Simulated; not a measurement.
MoN in space group P6_3mc (No. 186; Mo on 6c, Mo on 2a, N on 6c, N on 2b), plane-wave PAW PBEsol, all energies at zero smearing, with the estimated change up to a 700 eV cutoff added, with one set of potentials and settings (totals compare only within such a set). Cell of 16 atoms (8 Mo, 8 N): -42217.230 eV.

| element | reference phase | E (eV/atom) |
|---|---|---|
| Mo | Im-3m, 1 atoms in the cell | -4897.4695 |
| N | P2_13, 8 atoms in the cell | -378.4882 |

Formation energy per atom, worked out: (-42217.230 − 8×(-4897.4695) − 8×(-378.4882))/16 = -0.598 eV/atom (-58 kJ per mol of atoms), at 0 K, without zero-point energy or fitted corrections.

The workflow started from a Materials Project entry (that database holds measured and hypothetical structures alike); the Crystallography Open Database files this formula in space group No. 186, but the cells were not matched. Its standing as an ambient phase is unchecked. The PBEsol relaxation kept the symmetry of its start; whether a distortion lowers the energy is not shown. The run is not spin-polarised. The references are the lowest solids computed at this level, not always the standard phases (solids in place of the gases).

Potentials: the later of the program's two PAW sets.
